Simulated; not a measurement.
According to plane-wave PAW PBEsol, SiCO₄ in the tetragonal phase (I-4; Si on 2a, C on 2c, O on 8g) relaxes to a = 4.378 Å, c = 6.549 Å. Si has 4 nearest neighbours from 1.63 Å (tetrahedral); C has 4 nearest neighbours from 1.38 Å (tetrahedral). Against the elements it lies at -1.87 eV/atom, with no fitted shifts.

The Kohn–Sham gap is 6.96 eV (indirect). The valence maximum lies at M and the conduction minimum at Γ. Electrons at the band edge weigh 0.56 mₑ (isotropic).

An equation-of-state fit gives a bulk modulus of 63.7 GPa. Perturbation theory gives ε∞ = 2.72 (xx = yy), 2.73 (zz). Letting the ions move raises it to ε0 = 4.89 (xx = yy), 5.28 (zz). Born charges are Si +3.43, C +2.90, O -1.58 e. Without the LO–TO term the highest mode at Γ lies at 134.5 meV.

The start of the workflow was typed in or built on a structure type; neither database checked (COD, Materials Project) lists it. Whether it is the stable phase at ambient conditions was not checked. The cell was relaxed with PBEsol under the symmetry of its start; of distortions, only those at the zone centre were tested. The references are the lowest solids computed at this level, not always the standard phases (solids in place of the gases).

Potentials: the earlier of the program's two PAW sets. The files were generated under PBE; for other functionals the program regenerates the frozen cores, and for LDA and PBEsol the local potential too.
